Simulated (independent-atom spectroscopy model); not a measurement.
Calculated for a thin film: kinematic factor at the mean atomic weight, Rutherford cross section in the laboratory frame with L'Ecuyer screening, area = atoms × cross section. Energy loss, isotope splitting and nuclear resonances are left out, resolution is ideal, and atoms about as light as the ion give no peak. Conditions: 2 MeV ⁴He ions, scattering angle 160°.

**Question.** Which composition gives this spectrum?

```tsv
energy (keV)	relative intensity
1728	100.0
1747	56.7
```

In this model the signal per atom, relative to the largest, is 0.882 for the peak at 1728, 1.00 for the peak at 1747.

A. In₇Pd₃
B. InPd₃
C. InPd₂
D. InPd

**Answer.** C. Assignments: 1728 Pd, 1747 In. Intensity over signal per atom gives Pd 100.0/0.882 ≈ 110, In 56.7/1.00 ≈ 57, in the ratio 2 : 1.
